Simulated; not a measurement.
In plane-wave PAW PBE, K2Te in the anti-fluorite structure (Fm-3m) relaxes to a = 8.233 Å. Te has 8 nearest neighbours from 3.56 Å (cubic); K has 4 nearest neighbours from 3.56 Å (tetrahedral). Against the elements it lies at -1.03 eV/atom, with no fitted shifts.

It is gapped at this level: 2.14 eV (indirect). The valence maximum lies at L and the conduction minimum at Γ. Electrons at the band edge weigh 0.30 mₑ (isotropic).

The bulk modulus is 13.1 GPa.

The workflow started from an entry of the Crystallography Open Database (COD). Whether it is the stable phase at ambient conditions was not checked. The cell was relaxed with PBE under the symmetry of its start; its stability against distortions is not shown here. The references are the lowest solids computed at this level, not always the standard phases. Scalar-relativistic: spin–orbit coupling is off unless named, which matters more the heavier the elements.

Potentials: the later of the program's two PAW sets.
